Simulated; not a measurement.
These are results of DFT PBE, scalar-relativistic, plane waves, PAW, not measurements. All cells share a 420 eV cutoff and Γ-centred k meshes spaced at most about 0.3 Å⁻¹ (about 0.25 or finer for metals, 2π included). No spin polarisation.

All energies are static (0 K, no zero-point motion).

Two relaxed structures of Tl2Br3:

A.

Space group Pm-3m (No. 221). a = 5.806 Å, b = 5.806 Å, c = 5.806 Å, α = 90.00°, β = 90.00°, γ = 90.00°
```
atom  site  symmetry       x       y       z
  Tl    1b      m-3m  0.5000  0.5000  0.5000
  Tl    1a      m-3m  0.0000  0.0000  0.0000
  Br    3c    4/mm.m  0.0000  0.5000  0.5000
```

B.

Space group P-3m1 (No. 164). a = 4.756 Å, b = 4.756 Å, c = 9.563 Å, α = 90.00°, β = 90.00°, γ = 120.00°
| atom | site | symmetry | x | y | z |
| --- | --- | --- | --- | --- | --- |
| Tl | 2d | 3m. | 0.3333 | 0.6667 | 0.2002 |
| Br | 1a | -3m. | 0.0000 | 0.0000 | 0.0000 |
| Br | 2d | 3m. | 0.3333 | 0.6667 | 0.6541 |

Problem. Which would you expect to be lower, and how large is the difference?

Solution. A is lower, by 7 meV/atom. A has space group Pm-3m (No. 221), 39.2 Å³/atom and no gap on its mesh; B has space group P-3m1 (No. 164), 37.5 Å³/atom and no gap. Counting Br atoms around Tl (those within 1.25 times the shortest such distance or 1.15 times the sum of covalent radii; the shortest distance is added where it is long for a bond; a slash parts the counts of unlike sites), A has Tl 6/12 from 4.1 Å and B has Tl 6. In A, around Tl on its first site lie 6 Br at 2.90 Å; around Tl on its second site lie 12 Br at 4.11 Å (long contacts); Br has 2 Tl at 2.90 Å, 4 Tl at 4.11 Å and 8 Br at 4.11 Å. In B, Tl has 3 Br at 3.08 Å and 3 Br at 3.35 Å; Br on a site of symmetry -3m is surrounded by 6 Tl at 3.35 Å; around Br on a site of symmetry 3m lie 3 Tl at 3.08 Å. Both come from invented guesses. Checks on A: imaginary modes at Γ (to 38i cm⁻¹).

The k mesh leaves some 4 meV/atom of noise in the energy of each metallic cell. No dispersion correction is applied, so the spacing and binding between layers, chains or molecules are poorly described (P-3m1), and this can change margins and order among such cells. These runs have no spin–orbit coupling, which can matter for Tl. In Pm-3m, P-3m1 an odd number of electrons in the primitive cell allows no gap without spin; a larger cell or a magnetic state could open one. Cells relaxed within their symmetry can be saddle points.
